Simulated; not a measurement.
BaO$_{2}$ (MoSi2 or CaC2 type, space group No. 139) under volume change, PBEsol (plane waves, PAW), shape and atoms relaxed at each volume.

```tsv
V (Å³/atom)	E − E(relaxed) (meV/atom)	P (GPa)	gap on the k-mesh (eV)
14.588	38.6	9.40	2.02
15.069	[?]	[?]	[?]
15.550	3.7	2.59	2.05
16.031	0.0	-0.01	2.06
16.512	3.4	-2.18	2.08
16.993	12.7	-3.97	2.09
17.474	[?]	[?]	[?]
```

Q: Some entries are withheld; supply them.

A: 
- 15.069, E − E(relaxed) (meV/atom): 16.1
- 15.069, P (GPa): 5.70
- 15.069, gap on the k-mesh (eV): 2.04
- 17.474, E − E(relaxed) (meV/atom): 26.8
- 17.474, P (GPa): -5.41
- 17.474, gap on the k-mesh (eV): 2.11

Q: What does a third-order Birch–Murnaghan fit give for V₀, B₀ and B′?

A: V₀ = 16.03 Å³/atom, B₀ = 78.5 GPa, B′ = 5.1.

Q: How does the gap respond to pressure near equilibrium?

A: dE_g/d ln V ≈ 0.5 eV, so dE_g/dP = −(dE_g/d ln V)/B₀ ≈ -6.0 meV/GPa (for the gap sampled on this mesh).

Space group I4/mmm (MoSi2 or CaC2 type). The workflow started from a Materials Project entry (that database holds measured and hypothetical structures alike); the Crystallography Open Database files this formula in space group No. 139, but the cells were not matched. Its standing as an ambient phase is unchecked. Symmetry was held in the PBEsol relaxation; whether a distortion lowers the energy is not shown. Spin–orbit coupling is left out wherever it is not named.

Potentials: the later of the program's two PAW sets.
